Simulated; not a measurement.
Input:

ZrO2:
Space group Pbca (No. 61); a = 5.0713 Å, b = 10.0443 Å, c = 5.2486 Å, α = 90.00°, β = 90.00°, γ = 90.00°

```
atom  site  symmetry       x       y       z
----  ----  --------  ------  ------  ------
Zr      8c         1  0.2526  0.1153  0.0349
O       8c         1  0.1279  0.2099  0.3750
O       8c         1  0.4977  0.4774  0.2388
```

This is the PBEsol-relaxed structure.

Question: All from the unnamed program at the PBEsol level (PAW), unless another level is named. Predict the HSE06 gap on the PBEsol cell.

Answer: 5.43 eV.

Question: And the hole effective mass?

Answer: 1.1, 3.0, 3.2 mₑ (principal values).

Question: Next, the weight of the conduction-edge state by species (Voronoi cells)?

Answer: Zr 65 %, O 35 %.

The workflow started from a Materials Project entry (that database holds measured and hypothetical structures alike); the Crystallography Open Database copy checked does not list it. It is not the phase usual at ambient conditions (space group No. 14). The PBEsol relaxation kept the symmetry of its start; whether a distortion lowers the energy is not shown. The run is not spin-polarised. Scalar-relativistic: spin–orbit coupling is off unless named, which matters more the heavier the elements.

Potentials: the earlier of the program's two PAW sets. The files were generated under PBE; for other functionals the program regenerates the frozen cores, and for LDA and PBEsol the local potential too.
